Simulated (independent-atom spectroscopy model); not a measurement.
**Ho₅SbAu₂: electron backscattering and penetration**

Material: Ho₅SbAu₂, density 10.536 g/cm³ (from a DFT-relaxed cell). Monte Carlo simulation with 6000 electron tracks, free-atom Dirac elastic cross sections and the Joy-Luo stopping power; no straggling, secondaries or channelling.

Beam tilt 70° from the normal.

```
beam (keV)  backscatter coefficient  mean exit energy / beam energy  depth holding 99 % of tracks (nm)  median deposition depth (nm)  radius holding 90 % of exits (nm)
         2                     0.64                            0.77                                 30                           5.6                                 18
        10                     0.67                            0.85                                290                            70                                150
        15                     0.68                            0.85                                530                           140                                280
```

Run: 0.35 s of CPU time on 1 thread of Intel(R) Xeon(R) Processor @ 2.60GHz (shared host), peak memory 0.87 GiB.
